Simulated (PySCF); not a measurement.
# Cl2Sc+ (SMILES [Cl][Sc+][Cl]): values from several kinds of calculation

```tsv
quantity	value	level	conditions
highest occupied level	-14.19 eV	B3LYP/def2-TZVPD, PySCF	[1]
highest occupied level	-17.47 eV	HF/def2-TZVPD, PySCF	[2]
highest occupied level	-13.17 eV	PBE/def2-TZVPD, PySCF	[1]
mean static polarisability	51.1 bohr³	B3LYP/def2-TZVPD, PySCF	[1]
mean static polarisability	44.8 bohr³	HF/def2-TZVPD, PySCF	[2]
mean static polarisability	52.2 bohr³	PBE/def2-TZVPD, PySCF	[1]
orbital gap	5.04 eV	B3LYP/def2-TZVPD, PySCF	[1]
orbital gap	11.49 eV	HF/def2-TZVPD, PySCF	[2]
orbital gap	3.38 eV	PBE/def2-TZVPD, PySCF	[1]
```

[1] gas phase, geometry B3LYP-D3(BJ)/def2-TZVP. [2] gas phase, geometry PBE0-D3(BJ)/def2-TZVP.

Each value carries the errors of the level beside it; levels differ from row to row.
